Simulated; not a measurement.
The cell below belongs to a search over invented structures; it isn't taken from experiment.

Input and command of a plane-wave DFT calculation:

```yaml
crystal:
  lattice:
    - [4.02282044, 0.0, 0.0]
    - [-2.01141022, 3.4838647, 0.0]
    - [0.0, 0.0, 4.55477362]
  atoms:
    - { symbol: Re, position: [0.33333333, 0.66666667, 0.77361555] }
    - { symbol: Re, position: [0.33333333, 0.66666667, 0.22638445] }
    - { symbol: Re, position: [0.66666667, 0.33333333, 0.5] }
    - { symbol: Pt, position: [0.66666667, 0.33333333, 0.0] }
basis:
  ecutwfc: 420
kpoints:
  mp_grid: { grid: [6, 6, 4] }
hamiltonian:
  xc: pbe
scf:
  occupations: { method: gaussian, width: 0.2 }
  lower_state_search: "off"
output:
  forces: true
  stress: true
  eigenvalues: true
relax:
  adjacent_minimum: "off"
  f_tol: 0.08
  max_steps: 16
  cell: { stress_tol: 0.8 }
```

```bash
dft run input.yaml --threads 1 --pin off --max-ram 2560MiB --backend cpu --events-out ev --progress --plain --runs-dir out
```

Processor: Intel(R) Xeon(R) Processor @ 2.50GHz (Skylake/Cascade Lake), 1 thread, on a host shared with other jobs.

Question: How long does it run, and how much memory does it take?

Answer: About 90 s, peak memory 0.38 GiB. It solves 38 bands at 21 k points (after reduction by symmetry) with about 1447 plane waves (on the last cell), in 64 SCF iterations over 10 ionic steps.
